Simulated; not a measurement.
LaAlO3 (cubic perovskite, Pm-3m) under volume change, plane-wave PAW PBEsol, scaled uniformly.

```json
[
 {"V (Å³/atom)": "9.764", "E − E(relaxed) (meV/atom)": "66.3", "P (GPa)": "23.90"},
 {"V (Å³/atom)": "10.086", "E − E(relaxed) (meV/atom)": "27.9", "P (GPa)": "14.63"},
 {"V (Å³/atom)": "10.408", "E − E(relaxed) (meV/atom)": "6.6", "P (GPa)": "6.74"},
 {"V (Å³/atom)": "10.730", "E − E(relaxed) (meV/atom)": "0.0", "P (GPa)": "-0.01"},
 {"V (Å³/atom)": "11.051", "E − E(relaxed) (meV/atom)": "6.0", "P (GPa)": "-5.77"},
 {"V (Å³/atom)": "11.373", "E − E(relaxed) (meV/atom)": "22.7", "P (GPa)": "-10.69"},
 {"V (Å³/atom)": "11.695", "E − E(relaxed) (meV/atom)": "48.4", "P (GPa)": "-14.89"}
]
```

### Question
What does a third-order Birch–Murnaghan fit give for V₀, B₀ and B′?

### Answer
V₀ = 10.73 Å³/atom, B₀ = 207 GPa, B′ = 4.3.

This is a known high-temperature phase of the composition, computed here at zero pressure and temperature. The PBEsol relaxation kept the symmetry of its start. At this level the phase is dynamically unstable (imaginary phonons). Scalar-relativistic: spin–orbit coupling is off unless named, which matters more the heavier the elements.

Potentials: the earlier of the program's two PAW sets. The files were generated under PBE; for other functionals the program regenerates the frozen cores, and for LDA and PBEsol the local potential too.
